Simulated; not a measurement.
Input file for the unnamed code:

Unnamed-code input:
```yaml
crystal:
  lattice:
    - [-5.0791573027, 5.0791573027, 5.0791573027]
    - [5.0791573027, -5.0791573027, 5.0791573027]
    - [5.0791573027, 5.0791573027, -5.0791573027]
  atoms:
    - { symbol: In, position: [0.2839681157, 0.5339681157, 0.75] }
    - { symbol: In, position: [0.7160318843, 0.4660318843, 0.25] }
    - { symbol: In, position: [0.2160318843, 0.9660318843, 0.25] }
    - { symbol: In, position: [0.7839681157, 0.0339681157, 0.75] }
    - { symbol: In, position: [0.75, 0.2839681157, 0.5339681157] }
    - { symbol: In, position: [0.25, 0.7160318843, 0.4660318843] }
    - { symbol: In, position: [0.25, 0.2160318843, 0.9660318843] }
    - { symbol: In, position: [0.75, 0.7839681157, 0.0339681157] }
    - { symbol: In, position: [0.5339681157, 0.75, 0.2839681157] }
    - { symbol: In, position: [0.4660318843, 0.25, 0.7160318843] }
    - { symbol: In, position: [0.9660318843, 0.25, 0.2160318843] }
    - { symbol: In, position: [0.0339681157, 0.75, 0.7839681157] }
    - { symbol: In, position: [0.0, 0.5, 0.0] }
    - { symbol: In, position: [0.0, 0.0, 0.5] }
    - { symbol: In, position: [0.5, 0.5, 0.5] }
    - { symbol: In, position: [0.5, 0.0, 0.0] }
    - { symbol: O, position: [0.5368222593, 0.7722733917, 0.5447269157] }
    - { symbol: O, position: [0.4631777407, 0.2277266083, 0.4552730843] }
    - { symbol: O, position: [0.727546476, 0.9920953437, 0.9552730843] }
    - { symbol: O, position: [0.272453524, 0.0079046563, 0.0447269157] }
    - { symbol: O, position: [0.9631777407, 0.5079046563, 0.2354511324] }
    - { symbol: O, position: [0.0368222593, 0.4920953437, 0.7645488676] }
    - { symbol: O, position: [0.772453524, 0.7277266083, 0.2645488676] }
    - { symbol: O, position: [0.227546476, 0.2722733917, 0.7354511324] }
    - { symbol: O, position: [0.5447269157, 0.5368222593, 0.7722733917] }
    - { symbol: O, position: [0.4552730843, 0.4631777407, 0.2277266083] }
    - { symbol: O, position: [0.9552730843, 0.727546476, 0.9920953437] }
    - { symbol: O, position: [0.0447269157, 0.272453524, 0.0079046563] }
    - { symbol: O, position: [0.2354511324, 0.9631777407, 0.5079046563] }
    - { symbol: O, position: [0.7645488676, 0.0368222593, 0.4920953437] }
    - { symbol: O, position: [0.2645488676, 0.772453524, 0.7277266083] }
    - { symbol: O, position: [0.7354511324, 0.227546476, 0.2722733917] }
    - { symbol: O, position: [0.7722733917, 0.5447269157, 0.5368222593] }
    - { symbol: O, position: [0.2277266083, 0.4552730843, 0.4631777407] }
    - { symbol: O, position: [0.9920953437, 0.9552730843, 0.727546476] }
    - { symbol: O, position: [0.0079046563, 0.0447269157, 0.272453524] }
    - { symbol: O, position: [0.5079046563, 0.2354511324, 0.9631777407] }
    - { symbol: O, position: [0.4920953437, 0.7645488676, 0.0368222593] }
    - { symbol: O, position: [0.7277266083, 0.2645488676, 0.772453524] }
    - { symbol: O, position: [0.2722733917, 0.7354511324, 0.227546476] }
kpoints:
  mp_grid: { grid: [4, 4, 4] }
hamiltonian:
  xc: r2scan
  pseudopotentials: { kind: paw }
scf:
  occupations: { method: gaussian, width: 0.01 }
relax:
  f_tol: 0.01
  max_steps: 60
  cell: { stress_tol: 0.015 }
output: { eigenvalues: true }
```

Output (shortened):

```
Relaxation: its limit of steps is 60 (relax.max_steps)
Pseudopotentials: kind: paw
Pseudopotential: In, paw, valence charge 13
Pseudopotential: O, paw, valence charge 6
Functional definition: r2SCAN
Crystal: 40 atoms, lattice volume = 524.125 Å³
Basis set: ecut = 500 eV, 13331 PW (Γ), exchange–correlation on 288×288×288 points (64 copies of the dense FFT grid, shifted against one another)
Bands: 216, of which v1, the nominal top of the filled ones, is band 176 counted from 1 (175 counted from 0)
Symmetry: 24 space group operations
Space group: Ia-3 (ITA 206), of the structure as read, at distance tolerance 8.1e-5 Å
k-points: 8 of 64
PAW frozen core: In, regenerated for the run's functional
PAW frozen core: O, regenerated for the run's functional
Initial wavefunctions: pseudopotential atomic-orbital guess
Eigensolver: davidson
Functional: x = r2scan, c = r2scan; τ floored in thin density (d = 2e-4 eV/Å³)
all-band conjugate gradients solve this SCF's bands
SCF 1 converged in 8 iterations: F = -103446.729021 eV  dr2 = 4.70e-9
relax step   1: F+E_penalty+E_count = -103446.72902056 eV  Δ(F+E_penalty+E_count) = +0.000e0 eV  max|allowed force component| = 4.094e-3 eV/Å  Δτ_max = 0.0000 Å  P = +0.002 GPa  Ω = 524.125 Å³  (8 SCF iters, dr2 threshold 1.00e-7 eV, accepted)
Crystal: 40 atoms, lattice volume = 524.125 Å³
Initial density: handed on by an earlier stage of this run
Initial wavefunctions: pseudopotential atomic-orbital guess (no wavefunctions were taken with the density)
SCF 2 converged in 5 iterations: F = -103446.729021 eV  dr2 = 4.42e-12
relax step   2: F+E_penalty+E_count = -103446.72902056 eV  Δ(F+E_penalty+E_count) = -2.066e-9 eV  max|allowed force component| = 4.096e-3 eV/Å  Δτ_max = 0.0000 Å  P = +0.002 GPa  Ω = 524.125 Å³  stress off target by 1.62e-3 GPa  SCF on the basis re-selected …
SCF converged after 5 iterations
Stability not checked: this state was not tested for a lower state beside it, because too few of the mixer's solves of this state at the end of the SCF gave a …
Free energy (F): -103446.729021 eV
Harris-Foulkes:  -103446.729021 eV  (|F-HF|=1.46e-11)
Internal energy: -103446.729021 eV  (E = F + TS)
E sigma→0 (E₀):  -103446.729021 eV
Fermi energy:    9.081369 eV
--- Per-component energies (eV) ---
  E_band       = -242.020263
  E_kinetic    = 8161.241307
  E_local      = -24592.567879  (includes V_loc(G=0)·N_el)
  E_nonlocal   = 7100.283079
  E_hartree    = 9537.284083
  E_xc         = -4947.527784
  E_vxc        = -4199.304417  (∫ρ·V_xc dr)
  E_paw        = -70903.509870  (= ΣΔE_a)
  E_vpaw       = -6059.200810  (= ΣTr[D̂ρ^β])
  E_aug_tail   = 0.025062  (compensation charges beyond the density's cutoff)
  E_vtau       = 272.935235  (kinetic-family band-sum trace: ∫τ·v_τ [+ j·A + Jᵃ·Aᵃ] dr)
  E_ewald      = -27816.639171
  E_core_change = 14.682152  (= ΣΔE_core)
  E_smearing   =  0.000000  (= −TS)
  E_closure    =  0.000000  (closes the sum)
  Σ components = -103446.729021   (vs F -103446.729021, Δ=0.00e0)
--- Forces (eV/Å), atoms counted from 1 ---
  atom   1  In     0.00000000     0.00000000    -0.00323677
  atom   2  In     0.00000000     0.00000000     0.00323677
  atom   3  In     0.00000000     0.00000000     0.00323677
  atom   4  In     0.00000000     0.00000000    -0.00323677
  atom   5  In    -0.00323677     0.00000000     0.00000000
  atom   6  In     0.00323677     0.00000000     0.00000000
  atom   7  In     0.00323677     0.00000000     0.00000000
  atom   8  In    -0.00323677     0.00000000     0.00000000
  atom   9  In     0.00000000    -0.00323677     0.00000000
  atom  10  In     0.00000000     0.00323677     0.00000000
  atom  11  In     0.00000000     0.00323677     0.00000000
  atom  12  In     0.00000000    -0.00323677     0.00000000
  atom  13  In     0.00000000     0.00000000     0.00000000
  atom  14  In     0.00000000     0.00000000     0.00000000
  atom  15  In     0.00000000     0.00000000     0.00000000
  atom  16  In     0.00000000     0.00000000     0.00000000
  atom  17  O      0.00409613     0.00232437    -0.00049816
  atom  18  O     -0.00409613    -0.00232437     0.00049816
  atom  19  O     -0.00409613    -0.00232437    -0.00049816
  atom  20  O      0.00409613     0.00232437     0.00049816
  atom  21  O      0.00409613    -0.00232437     0.00049816
  atom  22  O     -0.00409613     0.00232437    -0.00049816
  atom  23  O     -0.00409613     0.00232437     0.00049816
  atom  24  O      0.00409613    -0.00232437    -0.00049816
  atom  25  O     -0.00049816     0.00409613     0.00232437
  atom  26  O      0.00049816    -0.00409613    -0.00232437
  atom  27  O     -0.00049816    -0.00409613    -0.00232437
  atom  28  O      0.00049816     0.00409613     0.00232437
  atom  29  O      0.00049816     0.00409613    -0.00232437
  atom  30  O     -0.00049816    -0.00409613     0.00232437
  atom  31  O      0.00049816    -0.00409613     0.00232437
  atom  32  O     -0.00049816     0.00409613    -0.00232437
  atom  33  O      0.00232437    -0.00049816     0.00409613
  atom  34  O     -0.00232437     0.00049816    -0.00409613
  atom  35  O     -0.00232437    -0.00049816    -0.00409613
  atom  36  O      0.00232437     0.00049816     0.00409613
  atom  37  O     -0.00232437     0.00049816     0.00409613
  atom  38  O      0.00232437    -0.00049816    -0.00409613
  atom  39  O      0.00232437     0.00049816    -0.00409613
  atom  40  O     -0.00232437    -0.00049816     0.00409613
  max |Σ_I F_I| component: 1.73e-18 eV/Å
--- Stress (GPa, compression-positive) ---
        0.001620       0.000000       0.000000
        0.000000       0.001620       0.000000
        0.000000       0.000000       0.001620
  P = ⅓ Tr σ = 0.0016 GPa (0.016 kbar)
  The stress holds the Pulay correction. Without it, at fixed plane waves, as pw.x and ABINIT print it: P = -0.0794 GPa
  The stress includes an estimate of the error left by incomplete SCF convergence (largest component  0.0000 GPa …
--- Band table (eV; the first three rows and the last of 8) ---
  k-point 0: bands = ["-10.4152", "-9.8314", "-9.8314", "-9.7553", "-9.7553", "-9.7553", "-9.6981", "-9.6981", "-9.6981", "-9.6731", "-9.6731", "-9.6731", "-9.4423", "-9.4423", "-9.4423", "-9.4357", "-9.4357", "-9.3812", "-9.3812", "-9.3812", "-9.3101", …
  k-point 1: bands = ["-10.3477", "-9.9458", "-9.8743", "-9.8337", "-9.8048", "-9.7609", "-9.7055", "-9.6787", "-9.6572", "-9.6491", "-9.6178", "-9.5836", "-9.4674", "-9.4511", "-9.4390", "-9.4228", "-9.4142", "-9.4116", "-9.3768", "-9.3704", "-9.3172", …
  k-point 2: bands = ["-10.1684", "-10.1684", "-9.8920", "-9.8920", "-9.8085", "-9.8085", "-9.6583", "-9.6583", "-9.6172", "-9.6172", "-9.5465", "-9.5465", "-9.5120", "-9.5120", "-9.4562", "-9.4562", "-9.3938", "-9.3938", "-9.3758", "-9.3758", "-9.2947", …
  k-point 7: bands = ["-9.9970", "-9.9970", "-9.9970", "-9.8982", "-9.8982", "-9.8982", "-9.7518", "-9.7518", "-9.7518", "-9.7296", "-9.4712", "-9.4712", "-9.4521", "-9.4521", "-9.4521", "-9.4501", "-9.4501", "-9.3392", "-9.3392", "-9.3392", "-9.2470", …
  band table: 216 of 216 bands, residual norms ≤ 1.0e-3 eV
--- Relaxed structure (1 steps of the walk, 1 accepted, 1 SCFs on fresh bases) ---
  F+E_penalty+E_count = -103446.72902056 eV   max|allowed force component| = 4.096e-3 eV/Å   (the final SCF, on the basis selected at the relaxed cell)
to start a new deck from the relaxed geometry:
  cell:  # Å, volume = 524.1251 Å³
    - [-5.0791573027, 5.0791573027, 5.0791573027]
    - [5.0791573027, -5.0791573027, 5.0791573027]
    - [5.0791573027, 5.0791573027, -5.0791573027]
  atoms:
    - { symbol: In, position: [0.28396811569999997, 0.5339681157, 0.7499999999999999] }
    - { symbol: In, position: [0.7160318842999999, 0.46603188429999987, 0.24999999999999997] }
    - { symbol: In, position: [0.21603188429999995, 0.9660318842999998, 0.25] }
    - { symbol: In, position: [0.7839681156999999, 0.03396811570000001, 0.7499999999999999] }
    - { symbol: In, position: [0.7499999999999999, 0.2839681157, 0.5339681157] }
    - { symbol: In, position: [0.24999999999999992, 0.7160318843, 0.4660318842999999] }
    - { symbol: In, position: [0.25, 0.21603188429999995, 0.9660318842999998] }
    - { symbol: In, position: [0.7499999999999999, 0.7839681156999999, 0.0339681157] }
    - { symbol: In, position: [0.5339681156999999, 0.7499999999999998, 0.28396811569999997] }
    - { symbol: In, position: [0.4660318842999998, 0.24999999999999994, 0.7160318842999999] }
    - { symbol: In, position: [0.9660318842999998, 0.25, 0.21603188429999995] }
    - { symbol: In, position: [0.03396811569999996, 0.7499999999999999, 0.7839681156999999] }
    - { symbol: In, position: [0.0, 0.49999999999999994, 0.0] }
    - { symbol: In, position: [0.0, 0.0, 0.49999999999999994] }
    - { symbol: In, position: [0.49999999999999994, 0.49999999999999994, 0.49999999999999994] }
    - { symbol: In, position: [0.49999999999999994, 0.0, 0.0] }
    - { symbol: O, position: [0.536822259325, 0.7722733917, 0.5447269156749999] }
    - { symbol: O, position: [0.46317774067499995, 0.22772660829999997, 0.45527308432499997] }
    - { symbol: O, position: [0.7275464760249999, 0.99209534365, 0.9552730843249999] }
    - { symbol: O, position: [0.27245352397499994, 0.007904656349999997, 0.04472691567499999] }
    - { symbol: O, position: [0.963177740675, 0.5079046563499999, 0.23545113237500004] }
    - { symbol: O, position: [0.03682225932499997, 0.49209534365, 0.764548867625] }
    - { symbol: O, position: [0.7724535239749999, 0.7277266082999998, 0.2645488676249999] }
    - { symbol: O, position: [0.22754647602499994, 0.2722733916999999, 0.7354511323749999] }
    - { symbol: O, position: [0.5447269156749999, 0.536822259325, 0.7722733917] }
    - { symbol: O, position: [0.45527308432499997, 0.46317774067499995, 0.22772660829999997] }
    - { symbol: O, position: [0.9552730843249999, 0.7275464760249998, 0.99209534365] }
    - { symbol: O, position: [0.04472691567499999, 0.27245352397499994, 0.007904656349999997] }
    - { symbol: O, position: [0.23545113237500004, 0.963177740675, 0.50790465635] }
    - { symbol: O, position: [0.764548867625, 0.03682225932499997, 0.49209534365] }
    - { symbol: O, position: [0.2645488676249999, 0.7724535239749999, 0.7277266082999998] }
    - { symbol: O, position: [0.7354511323749999, 0.22754647602499994, 0.2722733917] }
    - { symbol: O, position: [0.7722733917, 0.5447269156749999, 0.536822259325] }
    - { symbol: O, position: [0.22772660829999997, 0.45527308432499997, 0.46317774067499995] }
    - { symbol: O, position: [0.9920953436499997, 0.9552730843249999, 0.7275464760249999] }
    - { symbol: O, position: [0.007904656349999997, 0.04472691567499999, 0.27245352397499994] }
    - { symbol: O, position: [0.50790465635, 0.23545113237500004, 0.963177740675] }
    - { symbol: O, position: [0.49209534364999996, 0.7645488676249999, 0.036822259324999995] }
    - { symbol: O, position: [0.7277266082999999, 0.26454886762499996, 0.7724535239749999] }
    - { symbol: O, position: [0.27227339169999987, 0.7354511323749999, 0.227546476025] }
```

Cost: roughly 4 core-minutes on shared cores.

The cell was relaxed with r²SCAN under the symmetry of its start. Scalar-relativistic: spin–orbit coupling is off unless named, which matters more the heavier the elements.

Potentials: the later of the program's two PAW sets.

The unnamed code is a plane-wave DFT program.
